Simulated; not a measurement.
One crystal and one scan (frozen-phonon scan) at two levels, PBE (plane waves to 420 eV, PAW, scalar-relativistic) and PBEsol (plane waves to 420 eV, PAW, scalar-relativistic), each from its own relaxed cell and on its own mesh. The cell shown is that of PBE.

Relaxed LaN (rock salt):

```
CELL_PARAMETERS angstrom
      0.00000     5.31045     5.31045
      2.65522     0.00000     2.65522
      2.65522     2.65522     0.00000
ATOMIC_POSITIONS crystal
  La 0.25000 0.50000 0.50000
  La 0.75000 0.50000 0.50000
  N  0.00000 0.00000 0.00000
  N  0.50000 0.00000 0.00000
```

The atoms are displaced by Q × the pattern below (from a DFPT mode at L = (0.5, 0.0, 0.0), largest move 1; Q in Å), at fixed cell. It is one choice among 2 degenerate patterns. (q is in reciprocal vectors of the primitive cell; the cell shown is doubled to hold the pattern.)

```tsv
atom	x	y	z
La1	0.285	-0.520	0.805
La2	-0.285	0.520	-0.805
```

Atoms not listed stay in place.

LaN is run without spin polarisation. At both levels rock-salt LaN is a saddle, not a minimum: other modes, at Γ and X, are imaginary (at Γ 205i cm⁻¹ in PBE and 200i cm⁻¹ in PBEsol), so a single well along this pattern doesn't make the crystal stable. LaN was relaxed with its symmetry unable to fall. The relaxation of LaN began in P3_121 and ended in this group. With partly filled bands, energies and forces of such displacements shift with the k mesh and the smearing. Percentages come from the unrounded values. Both scans cover Q from -0.280 to 0.280 Å.

Results of PBE:

- Lattice constant a (Å) = 5.310
- Energy at Q = 0.280 Å (meV/cell) = 234
- Harmonic wavenumber from the curvature (finite differences) (cm⁻¹ (negative: imaginary)) = 77
- Space group of the distorted cell = P-1 (No. 2), lowered from Fm-3m
- Symmetry of the curve = even: the same for both signs
- Shape of the curve = a single well with its minimum at or next to zero displacement

Problem. What does PBEsol give for the same quantities?

Solution. 
```json
[
 {"quantity": "Lattice constant a (Å)", "PBEsol": "5.251", "PBE − PBEsol": "+0.059 (+1.1 %)"},
 {"quantity": "Energy at Q = 0.280 Å (meV/cell)", "PBEsol": "269", "PBE − PBEsol": "-35 (-13 %)"},
 {"quantity": "Harmonic wavenumber from the curvature (finite differences) (cm⁻¹ (negative: imaginary))", "PBEsol": "83", "PBE − PBEsol": "-6 (-7 %)"}
]
```

PBE gives the higher value for: lattice constant a. PBE gives the lower value for: energy at Q = 0.280 Å; harmonic wavenumber from the curvature. (PBE) At this level the bands of LaN touch or barely overlap. (PBEsol) At this level the bands of LaN overlap by about 0.20 eV. Both give the same space group of the distorted cell: P-1 (No. 2), lowered from Fm-3m.

(A displaced cell: forces are minus the slopes of the energy, force constants its curvatures, and phonons follow from these.)
